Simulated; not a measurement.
A run. Input:

Input:
```yaml
crystal:
  lattice:
    - [3.2801246264, 0.0, 0.0]
    - [-1.6400623132, 2.8406712541, 0.0]
    - [0.0, 0.0, 6.5044681163]
  atoms:
    - { symbol: Bi, position: [0.3333333333, 0.6666666667, 0.9940430093] }
    - { symbol: N, position: [0.3333333333, 0.6666666667, 0.4551957913] }
    - { symbol: Al, position: [0.6666666667, 0.3333333333, 0.508273175] }
    - { symbol: N, position: [0.6666666667, 0.3333333333, 0.8124880243] }
kpoints:
  mp_grid: { grid: [14, 14, 7] }
hamiltonian:
  xc: pbesol
  pseudopotentials: { paw: { folder: ./paw }, kind: paw }
scf:
  occupations: { method: fermi_dirac, width: 0.1 }
phonons:
  method: dfpt
  response_accuracy: low
  eigenvectors: true
  rigid_motions: translations
```

Output (shortened):

```
Pseudopotential: Bi, paw, valence charge 15
Pseudopotential: N, paw, valence charge 5
Pseudopotential: Al, paw, valence charge 3
Functional definition: PBEsol
Crystal: 4 atoms, lattice volume = 60.607 Å³
Basis set: ecut = 420 eV, 1221 PW (Γ), exchange–correlation on 48×48×90 points (8 copies of the dense FFT grid, shifted against one another)
Bands: 18, of which v1, the nominal top of the filled ones, is band 14 counted from 1 (13 counted from 0)
Symmetry: 6 space group operations
k-points: 372 of 1372 (irreducible under 2 space group operations, time reversal used)
SCF iter   1: F=—  HF=-13528.317013 eV  |F-HF|=—  |Δ(HF+E_count)|=         —  Δρ=8.70e-2  dr2=7.26e0  ethr=3.10e-3  ⟨swp⟩=5.7  Hψ=35788  notcnv=0
preconditioner: auto → none
SCF iter   2: F=—  HF=-13526.641211 eV  |F-HF|=—  |Δ(HF+E_count)|=    1.68e0  Δρ=3.05e-2  dr2=3.91e-1  ethr=3.10e-3  ⟨swp⟩=3.4  Hψ=16593  notcnv=0
SCF iter   3: F=—  HF=-13526.562988 eV  |F-HF|=—  |Δ(HF+E_count)|=   7.82e-2  Δρ=1.11e-2  dr2=5.50e-2  ethr=1.40e-3  ⟨swp⟩=2.0  Hψ=10238  notcnv=0
SCF iter   4: F=—  HF=-13526.554470 eV  |F-HF|=—  |Δ(HF+E_count)|=   8.52e-3  Δρ=1.79e-3  dr2=3.78e-3  ethr=1.96e-4  ⟨swp⟩=1.6  Hψ=8500  notcnv=0
SCF iter   5: F=—  HF=-13526.554167 eV  |F-HF|=—  |Δ(HF+E_count)|=   3.03e-4  Δρ=7.42e-4  dr2=1.03e-3  ethr=1.35e-5  ⟨swp⟩=2.0  Hψ=9021  notcnv=0
SCF iter   6: F=—  HF=-13526.553942 eV  |F-HF|=—  |Δ(HF+E_count)|=   2.26e-4  Δρ=2.16e-4  dr2=1.87e-5  ethr=3.66e-6  ⟨swp⟩=2.0  Hψ=9035  notcnv=0
SCF iter   7: F=—  HF=-13526.553939 eV  |F-HF|=—  |Δ(HF+E_count)|=   2.20e-6  Δρ=6.26e-5  dr2=2.62e-6  ethr=6.67e-8  ⟨swp⟩=2.3  Hψ=10848  notcnv=0
SCF iter   8: F=—  HF=-13526.553943 eV  |F-HF|=—  |Δ(HF+E_count)|=   3.17e-6  Δρ=1.63e-5  dr2=1.01e-7  ethr=9.37e-9  ⟨swp⟩=2.0  Hψ=11257  notcnv=0
SCF iter  11: F=-13526.553943 eV  HF=-13526.553943 eV  |F-HF|=5.46e-12  |Δ(HF+E_count)|=  9.09e-11  Δρ=1.06e-7  dr2=3.67e-12  ethr=1.00e-12  ⟨swp⟩=6.0  Hψ=31865  notcnv=0
SCF 1 converged in 11 iterations: F = -13526.553943 eV  dr2 = 3.67e-12
DFPT response loops at Γ: preconditioner auto → Kerker (q_TF=auto, 2.399 Å⁻¹) (partly filled bands, converged f_vac=0.000) …
SCF converged after 11 iterations
Free energy (F): -13526.553943 eV
Harris-Foulkes:  -13526.553943 eV  (|F-HF|=5.46e-12)
Internal energy: -13526.536896 eV  (E = F + TS)
E sigma→0 (E₀):  -13526.545420 eV
Entropy (-TS):   -0.017046 eV (-4.262 meV/atom)
Fermi energy:    9.702978 eV
--- Per-component energies (eV) ---
  E_band       = -81.583672
  E_kinetic    = 533.110029
  E_local      = -1972.887455  (includes V_loc(G=0)·N_el)
  E_nonlocal   = 492.161081
  E_hartree    = 757.419628
  E_xc         = -306.173843
  E_vxc        = -310.882021  (∫ρ·V_xc dr)
  E_paw        = -11211.473808  (= ΣΔE_a)
  E_vpaw       = -337.926481  (= ΣTr[D̂ρ^β])
  E_aug_tail   = 0.001926  (compensation charges beyond the density's cutoff)
  E_ewald      = -1818.859585
  E_core_change = 0.165131  (= ΣΔE_core)
  E_smearing   = -0.017046  (= −TS)
  E_closure    = 0.000000  (closes the sum)
  Σ components = -13526.553943   (vs F -13526.553943, Δ=0.00e0)
  [band-id]    e_kinetic+e_local+e_nonlocal+2·e_hartree+e_vxc+e_vpaw+e_augmentation_tail = -81.583666   (vs E_band -81.583672, Δ=5.76e-6)
--- Band table (eV; the first three rows and the last of 372) ---
  k-point 0: bands = ["-13.9490", "-13.9490", "-13.8437", "-13.6654", "-13.6654", "-7.8288", "-4.1345", "-0.8681", "6.4025", "7.2565", "7.3547", "7.3547", "8.4527", "8.4527", "11.6180", "13.9972", "15.5959", "15.5959"]
  k-point 1: bands = ["-13.9490", "-13.9490", "-13.8436", "-13.6653", "-13.6653", "-7.8216", "-4.1832", "-0.7767", "5.9736", "7.3594", "7.3594", "7.7393", "8.4468", "8.4468", "11.4566", "13.9999", "15.5923", "15.5923"]
  k-point 2: bands = ["-13.9490", "-13.9490", "-13.8435", "-13.6654", "-13.6654", "-7.8053", "-4.2870", "-0.5709", "5.4153", "7.3700", "7.3700", "8.4331", "8.4331", "8.4751", "11.0345", "14.0110", "15.5842", "15.5842"]
  k-point 371: bands = ["-14.0232", "-13.8179", "-13.7754", "-13.7253", "-13.6068", "-5.2548", "-3.1040", "-0.9549", "3.7329", "4.2957", "5.2333", "6.5145", "6.9152", "9.3040", "10.4806", "12.2199", "14.4713", "15.9338"]
--- Phonons (Γ-DFPT): 8 representative perturbations + reference, on 372 of 1372 k-points (Σ response iterations 24) ---
  ASR residual: 2.656e-4 → 0.000e0 eV/Å²; symmetrization residual: 1.955e-5 eV/Å²
  ASR residual per site (eV/Å²): 1.19e-4 9.41e-5 2.66e-4 9.11e-5
  Γ frequencies (cm⁻¹): 0.00 0.00 0.00 94.72 94.72 208.46 411.06 411.06 443.38 607.45 609.02 609.02
  non-analytic LO–TO correction: not included (Born effective charges unavailable; polar crystals: no LO–TO splitting at Γ)
```

Cost: roughly 3 core-minutes on shared cores.

Space group P3m1. The start of the workflow was typed in or built on a structure type; neither database checked (COD, Materials Project) lists it. Whether it is the stable phase at ambient conditions was not checked. Symmetry was held in the PBEsol relaxation; whether a distortion lowers the energy is not shown. The volume moved by 20 % from the start of the relaxation. As this level gives no gap, phonon frequencies hold no LO–TO term and depend on the k-mesh and smearing (Fermi–Dirac, 0.1 eV here). Scalar-relativistic: spin–orbit coupling is off unless named, which matters more the heavier the elements.

Potentials: the earlier of the program's two PAW sets. The files were generated under PBE; for other functionals the program regenerates the frozen cores, and for LDA and PBEsol the local potential too.

The program is a plane-wave DFT code.
